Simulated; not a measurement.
Ga2W:
```cif
data_Ga4W2
_chemical_formula_sum 'Ga4 W2'
_space_group_name_H-M_alt 'P 1'
_space_group_IT_number 1
_cell_length_a 6.09246
_cell_length_b 5.07100
_cell_length_c 4.89696
_cell_angle_alpha 75.331
_cell_angle_beta 53.630
_cell_angle_gamma 51.039
loop_
_space_group_symop_operation_xyz
  'x, y, z'
loop_
_atom_site_label
_atom_site_type_symbol
_atom_site_fract_x
_atom_site_fract_y
_atom_site_fract_z
_atom_site_occupancy
Ga1 Ga 0.08348 0.41652 0.08348 1
Ga2 Ga 0.41652 0.08348 0.41652 1
Ga3 Ga 0.16652 0.83348 0.16652 1
Ga4 Ga 0.83348 0.16652 0.83348 1
W1 W 0.75000 0.75000 0.75000 1
W2 W 0.50000 0.50000 0.50000 1
```

Relaxed with PBE.

Q: Which orbitals make up the states near the Fermi level in PBE in a plane-wave PAW code?

A: Within 0.5 eV of the Fermi level: W 5d 66 %, Ga 4p 28 %. Projections are on Löwdin-orthogonalised atomic valence shells; empty p or d shells of many metals are not among them.

Q: Tabulate the density of states.

A: States/eV per cell of 6 atoms, in 0.25 eV bins, energy from the Fermi level.

```csv
E (eV),total,W 5d,Ga 4p,Ga 4s
-7.85,1.45,0.14,0.57,0.58
-7.60,1.25,0.14,0.49,0.50
-7.35,1.17,0.16,0.45,0.46
-7.10,1.29,0.19,0.49,0.48
-6.85,1.55,0.24,0.56,0.60
-6.60,2.03,0.37,0.68,0.84
-6.35,1.99,0.47,0.62,0.80
-6.10,1.47,0.36,0.46,0.56
-5.85,1.31,0.33,0.42,0.47
-5.60,1.19,0.28,0.41,0.40
-5.35,1.32,0.31,0.46,0.42
-5.10,1.81,0.48,0.56,0.60
-4.85,1.87,0.51,0.61,0.57
-4.60,1.96,0.57,0.65,0.56
-4.35,1.44,0.44,0.49,0.38
-4.10,1.32,0.40,0.51,0.28
-3.85,1.83,0.57,0.77,0.31
-3.60,2.49,0.82,1.10,0.34
-3.35,2.92,1.05,1.28,0.36
-3.10,2.32,0.91,0.94,0.29
-2.85,2.31,1.03,0.84,0.29
-2.60,3.16,1.56,1.10,0.30
-2.35,3.73,2.00,1.22,0.31
-2.10,3.41,2.00,1.05,0.22
-1.85,3.92,2.37,1.26,0.17
-1.60,5.01,3.18,1.46,0.23
-1.35,6.82,4.28,2.07,0.28
-1.10,6.06,3.57,2.06,0.27
-0.85,6.63,3.99,2.28,0.21
-0.60,5.25,3.38,1.57,0.17
-0.35,4.00,2.52,1.23,0.13
-0.10,2.93,1.90,0.85,0.10
0.15,1.61,1.14,0.38,0.05
0.40,1.23,0.94,0.21,0.05
0.65,2.45,1.98,0.36,0.06
0.90,3.91,3.24,0.50,0.08
1.15,5.15,4.50,0.44,0.11
1.40,1.36,1.20,0.09,0.03
1.65,0.00,0.00,0.00,0.00
1.90,0.00,0.00,0.00,0.00
2.15,0.15,0.03,0.04,0.04
2.40,1.62,0.77,0.41,0.23
2.65,4.58,2.77,1.15,0.37
2.90,3.60,2.15,0.86,0.40
3.15,4.96,2.82,0.97,0.96
3.40,4.36,2.16,1.02,0.93
3.65,4.23,1.67,1.21,1.00
3.90,4.22,1.43,1.38,0.99
4.15,2.77,0.85,0.92,0.55
4.40,2.58,0.78,0.70,0.54
4.65,3.09,0.80,0.81,0.68
```

Space group Fddd. The start of the workflow was typed in or built on a structure type; neither database checked (COD, Materials Project) lists it. Its standing as an ambient phase is unchecked. The PBE relaxation kept the symmetry of its start; its stability against distortions is not shown here. No spin polarisation was allowed. Scalar-relativistic: spin–orbit coupling is off unless named, which matters more the heavier the elements.

Potentials: the earlier of the program's two PAW sets.
